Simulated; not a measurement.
The relaxed structure here is a generated cell of W2C: the first start was made by placing the elements on the sites of a structure type, and the end was not matched to a known phase here, so it may be hypothetical.

The end point of a relaxation of W2C. Space group P-6 (No. 174). Method: PBEsol (plane waves to 420 eV, PAW, scalar-relativistic).

```xyz
9
Lattice="6.5056 0.0000 0.0000 -3.2528 5.6340 0.0000 0.0000 0.0000 2.9527" Properties=species:S:1:pos:R:3 pbc="T T T"
W     -1.6284     5.4109     0.0000
W     -0.6190     1.5183     0.0000
W      2.2474     4.3388     0.0000
W      3.8364     0.3046     1.4763
W      4.3236     3.1701     1.4763
W      1.5984     2.1593     1.4763
C      0.0000     0.0000     1.4763
C      0.0000     3.7560     0.0000
C      3.2528     1.8780     0.0000
```

| Quantity | Value |
|---|---|
| Volume per atom | 12.02 Å³ |
| Band gap | no gap (metallic) |
| Density of states at the Fermi level | about 0.48 states/eV/atom (0.05 eV Fermi–Dirac broadening, 8×8×16 k-mesh) |
| Shortest distances | C–W 2.21 Å; W–W 2.71 Å; C–C 2.95 Å |
| k-mesh | 8×8×16 |

Band energies at high-symmetry points (eV from the Fermi level; labels of this space group; no spin-orbit coupling), from −5 eV up to 2.0 eV:

```tsv
point	energies
Γ	-4.90 -4.90 -4.87 -4.48 -4.47 -3.79 -3.79 -3.30 -3.30 -1.47 -1.47 -1.40 -0.68 -0.68 -0.38 -0.26 -0.03 -0.03 1.61 1.74 1.74 1.97 1.98 1.98
M	-4.58 -4.44 -4.34 -4.10 -3.47 -2.97 -2.36 -2.12 -1.99 -1.97 -1.43 -1.38 -0.69 -0.53 -0.44 -0.43 0.26 0.81 0.98 1.12 1.99
K	-4.82 -4.52 -4.33 -4.05 -4.04 -3.83 -2.98 -2.82 -2.54 -1.50 -1.25 -1.08 -1.05 -1.02 -0.88 -0.75 -0.42 -0.38 0.78 0.96 1.75
A	-4.91 -4.76 -4.76 -4.22 -3.90 -3.66 -3.66 -2.29 -2.29 -1.62 -1.62 -0.85 -0.85 0.10 0.10 0.73 0.73
L	-4.62 -4.54 -3.91 -3.74 -3.50 -3.33 -2.99 -2.74 -2.42 -2.08 -1.55 -0.82 -0.80 0.14 0.30 1.97
H	-4.83 -4.39 -4.12 -3.86 -3.40 -3.29 -2.91 -2.64 -2.51 -1.64 -1.61 -1.55 -0.80 0.54 0.61 1.45 1.71
```

No spin polarisation in the result.

The run could not lose the symmetry of its start: the end is stationary, and may be a saddle point rather than a minimum.

It was reached from a disturbed copy of a P-62m (No. 189) cell, against which it lies -0.06 eV/atom.
